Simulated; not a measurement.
**RaAl (CsCl-type structure)**

The computed numbers are results of r²SCAN, scalar-relativistic (no spin polarisation) in a plane-wave PAW code at 600 eV, 8×8×8 k-mesh, Gaussian smearing of 0.05 eV. The datasets are the program's generated set soft_2.

```xyz
2
Lattice="4.2763 0.0000 0.0000 0.0000 4.2763 0.0000 0.0000 0.0000 4.2763" Properties=species:S:1:pos:R:3 pbc="T T T"
Ra    0.0000    0.0000    0.0000
Al    2.1382    2.1382    2.1382
```

This is a trial structure made by placing the elements on a prototype's sites, so it needn't be the stable form.

Cell and atoms are those of this level's equilibrium.

The cell has space group Pm-3m (read at 0.01 Å). In it the stress is 0.00, 0.00, 0.00, 0.00, 0.00, 0.00 GPa and the largest force component 0.000 eV/Å. Each change below starts from this cell, without further relaxation. Stress is in GPa, positive in compression, in the order xx, yy, zz, yz, xz, xy; energies are counted from the cell above and are free energies with the smearing's entropy, which match forces and stress in a metal.

Q: What happens when atom 1 (Ra) is moved by 0.05 Å along y?

A: The energy changes by 2.5 meV per cell, and the force on it along the shift is -0.099 eV/Å (−F/u = 1.98 eV/Å²). Stress: 0.02, 0.01, 0.02, 0.00, 0.00, 0.00.
| atom | Fx (eV/Å) | Fy | Fz |
| --- | --- | --- | --- |
| Ra1 | 0.000 | -0.099 | 0.000 |
| Al2 | 0.000 | 0.099 | 0.000 |
In a harmonic crystal the energy would rise by −½F·u = ½ × 1.98 × 0.05² eV = 2.5 meV, which matches.

Q: What stress follows from an engineering strain of 3 % in xz, atoms carried along?

A: 0.05, 0.03, 0.05, 0.00, -0.70, 0.00 GPa; the energy changes by 5.1 meV per cell.
The change of the stress over the strain gives a clamped-atom stiffness of about 23 GPa for this component.
In a harmonic crystal the energy would rise by V(½Cε² − σ₀ε), with σ₀ the stress of the unstrained cell, = 5.1 meV, which matches.

Q: All atoms and the cell are disturbed at random:
```
CELL_PARAMETERS angstrom
4.27451 -0.03000 0.00068
-0.03000 4.28199 -0.01254
0.00068 -0.01254 4.28227
ATOMIC_POSITIONS crystal
Ra 0.99963 0.01585 0.98885
Al 0.50037 0.48415 0.51115
```
Give the energy change, the stress and the forces.

A: 28.2 meV per cell; stress 0.18, 0.06, 0.10, -0.02, -0.01, 0.32 GPa.
| atom | Fx (eV/Å) | Fy | Fz |
| --- | --- | --- | --- |
| Ra1 | -0.007 | -0.267 | 0.188 |
| Al2 | 0.007 | 0.267 | -0.188 |

These numbers lack spin–orbit coupling.

Run times: 4 timed runs behind this (r2SCAN single point; inputs of 2 atoms) needed 9.9 to 35 s of wall time each, on 2 threads (processor not recorded). The program was a development build.
